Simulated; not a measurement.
GeO2 (rutile), relaxed and computed with several functionals (plane waves, PAW). Much of their spread follows the volume that each gives.

```csv
functional,V (Å³/atom),K_Hill (GPa)
PBE,9.75,203
r²SCAN,9.31,251
LDA,9.16,?
PBEsol,9.43,229
```

Task: Fit a straight line to ln K against ln V and predict the withheld value.

Result: Least squares on the 3 shown rows: ln K = -4.40 × ln V + (15.327), with a scatter of 2 %. For LDA this gives 266. The run itself gave 252, outside the scatter. That doesn't single out LDA: three rows fix the line only loosely, and LDA's volume lies below their range. PBE, PBEsol and LDA follow a flatter trend among themselves, and r²SCAN, stiffer than that trend at its volume, steepens the fitted line.

All cells were relaxed under the symmetry of their starts (and spin orders); stability against distortions was not tested throughout. Spin–orbit coupling is left out wherever it is not named.

Potentials: the later of the program's two PAW sets.

The program is a plane-wave DFT code.
